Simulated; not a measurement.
CoNiN2:
```cif
data_Co3N6Ni3
_chemical_formula_sum 'Co3 Ni3 N6'
_space_group_name_H-M_alt 'R-3m :H'
_space_group_IT_number 166
_space_group_name_Hall '-R 3 2"'
_cell_length_a 2.68835
_cell_length_b 2.68835
_cell_length_c 17.12605
_cell_angle_alpha 90.000
_cell_angle_beta 90.000
_cell_angle_gamma 120.000
loop_
_atom_site_label
_atom_site_type_symbol
_atom_site_symmetry_multiplicity
_atom_site_Wyckoff_symbol
_atom_site_fract_x
_atom_site_fract_y
_atom_site_fract_z
_atom_site_occupancy
Co1 Co 3 b 0.00000 0.00000 0.50000 1
Ni1 Ni 3 a 0.00000 0.00000 0.00000 1
N1 N 6 c 0.00000 0.00000 0.10369 1
```
(The calculation used a cell of 4 atoms; values per cell refer to that cell.)

Relaxed at zero pressure with DFT-PBEsol with PAW potentials.

Question: The volume is raised by 9 % and shape and atoms relax at that volume. What pressure results, and how do the axes share the change?

Answer: -16.4 GPa; a 4.1 %, b 4.1 %, c 0.5 %; the energy rises by 44 meV/atom.

Question: Give the new structure.

Answer: 
Space group R-3m, hexagonal axes (No. 166); a = 2.800 Å, b = 2.800 Å, c = 17.212 Å, α = 90.00°, β = 90.00°, γ = 120.00°

| atom | site | symmetry | x | y | z |
|---|---|---|---|---|---|
| Co | 3b | -3m | 0.0000 | 0.0000 | 0.5000 |
| Ni | 3a | -3m | 0.0000 | 0.0000 | 0.0000 |
| N | 6c | 3m | 0.0000 | 0.0000 | 0.1050 |

The phase is kept; no other phase was compared at this pressure.

The start of the workflow was typed in or built on a structure type; neither database checked (COD, Materials Project) lists it. Whether it is the stable phase at ambient conditions was not checked. The PBEsol relaxation kept the symmetry of its start; its stability against distortions is not shown here. The workflow began spin-polarised and lost its moments. Its formation energy is positive at this level, so the cell may be metastable or incomplete.

Potentials: the earlier of the program's two PAW sets. The files were generated under PBE; for other functionals the program regenerates the frozen cores, and for LDA and PBEsol the local potential too.
